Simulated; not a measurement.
How far is this CsHgH3 from the hull?

Level of theory: DFT PBE, scalar-relativistic, plane waves, PAW. All cells share a 420 eV cutoff and Γ-centred k meshes spaced at most about 0.3 Å⁻¹ (about 0.25 or finer for metals, 2π included). No spin polarisation.

Energies over the elements count from the elements' standard structures at the same level (H₂ as a molecule), with no fitted energy shifts. The references include crystalline Hg.

Temperature and zero-point effects are left out. These runs have no spin–orbit coupling, which can matter for Hg. With hydrogen, zero-point motion can shift formation energies by some tens of meV/atom.

The competitors are the elements and 5 reference phases of this chemical system (from databases or known types: Cs5Hg19, CsH, CsHg, CsHg2, CsHg3), relaxed at the same level; some compounds that the Crystallography Open Database lists (Cs3Hg20) aren't among them, so the margin is a lower bound.

The candidate was reached from: perovskite family, tilts a0a0a0, polar shift along [111], changed on relaxing.

```cif
data_structure
_symmetry_space_group_name_H-M 'Pm-3m'
_symmetry_Int_Tables_number 221
_cell_length_a 4.3186
_cell_length_b 4.3186
_cell_length_c 4.3186
_cell_angle_alpha 90.000
_cell_angle_beta 90.000
_cell_angle_gamma 90.000
_cell_volume 80.54
loop_
_atom_site_label
_atom_site_type_symbol
_atom_site_symmetry_multiplicity
_atom_site_Wyckoff_symbol
_atom_site_fract_x
_atom_site_fract_y
_atom_site_fract_z
_atom_site_occupancy
Cs1 Cs 1 a 0.00000 0.00000 0.00000 1
Hg1 Hg 1 b 0.50000 0.50000 0.50000 1
H1 H 3 c 0.00000 0.50000 0.50000 1
```

Task: Is it stable, and against what?

Result: Not stable. Its formation energy is 0.128 eV/atom. The lowest competing mixture at this composition is this:

| phase | space group | source | share of atoms | ΔE_f (eV/atom) |
| --- | --- | --- | --- | --- |
| H₂ gas | - | element | 0.5000 | 0.000 |
| CsH | Fm-3m (No. 225) | textbook type | 0.2000 | -0.161 |
| CsHg2 | Imma (No. 74) | Materials Project | 0.3000 | -0.282 |

The mixture lies at -0.117 eV/atom, and the candidate lies at least 0.24 eV/atom above it. The candidate matches no cell in the subsets of the Crystallography Open Database and the Materials Project at hand. Such a cell could exist only far from equilibrium. It has the cubic perovskite type.
